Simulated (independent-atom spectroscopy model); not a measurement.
# Microprobe k-ratios of Cs₂KAlF₆

Material: Cs₂KAlF₆, density 4.005 g/cm³ (from a DFT-relaxed cell). Simulated microprobe data: single-scattering Monte Carlo (8000 tracks, Dirac elastic cross sections, Joy-Luo stopping), k-ratios against notional pure-element standards, absorption on the way out, no fluorescence or Coster-Kronig feeding. H to Be give no line. Absorption of lines under 1 keV comes from tables that are poor there, so their k-ratios are uncertain by tens of per cent; lines near an edge of the matrix are ill-defined too.

Beam 15 keV at normal incidence, take-off angle 40°.

```
 line  mass share (%)  k-ratio  k / mass fraction  escaping fraction  mean depth (nm)
Cs Lα            59.6    0.515               0.86               0.93              380
 K Kα             8.8   0.0896               1.02               0.89              410
Al Kα             6.0   0.0355               0.59               0.46              450
 F Kα            25.6   0.0861               0.34               0.21              480
```

Run: 0.76 s of CPU time on 1 thread of Intel(R) Xeon(R) Processor @ 2.60GHz (shared host), peak memory 0.87 GiB. The time includes the standards where they had not yet been cached.
